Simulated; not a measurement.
Relaxed-ion elastic tensor of InAs (rock salt, Fm-3m) in GPa (Voigt order), PBE (plane waves, PAW); density 6.63 g/cm³, 23.77 Å³ per atom.

```tsv
	1	2	3	4	5	6
1	125	28.7	28.7	0.0	0.0	0.0
2	28.7	125	28.7	0.0	0.0	0.0
3	28.7	28.7	125	0.0	0.0	0.0
4	0.0	0.0	0.0	16.7	0.0	0.0
5	0.0	0.0	0.0	0.0	16.7	0.0
6	0.0	0.0	0.0	0.0	0.0	16.7
```

Problem. Is the crystal mechanically stable?

Solution. Yes: the smallest eigenvalue of C is 16.7 GPa.

Problem. Work out the Voigt, Reuss and Hill averages.

Solution. K_V = 60.9, K_R = 60.9, K_H = 60.9; G_V = 29.4, G_R = 22.6, G_H = 26.0 GPa.

Problem. Give Young's modulus, Poisson's ratio, Pugh's ratio and the universal anisotropy index.

Solution. E = 9KG/(3K + G) = 68.3 GPa; ν = 0.31; K/G = 2.34 (ductile by the Pugh limit of 1.75); A_U = 5G_V/G_R + K_V/K_R − 6 = 1.49.

Problem. Estimate the sound speeds and the Debye temperature.

Solution. v_l = √((K + 4G/3)/ρ) = 3800 m/s, v_t = √(G/ρ) = 1980 m/s, mean 2220 m/s; Θ = (h/k)(3n/4πV)^(1/3) v_m = 230 K.

Problem. Give the Zener ratio and Young's modulus along [100], [110] and [111].

Solution. A = 2C44/(C11 − C12) = 0.35; 1/E = S11 − 2(S11 − S12 − S44/2)Γ with Γ = 0, 1/4, 1/3 gives 115, 54.0, 45.9 GPa.

A made-up cell: these elements were put on the sites of a structure type; the Crystallography Open Database copy checked does not list it. It is not the phase usual at ambient conditions (space group No. 216). The cell was relaxed with PBE under the symmetry of its start; of distortions, only those at the zone centre were tested. The volume moved by 17 % from the start of the relaxation. As this level gives no gap, shear constants depend on the k-mesh and smearing (Fermi–Dirac, 0.1 eV here).

Potentials: the later of the program's two PAW sets.
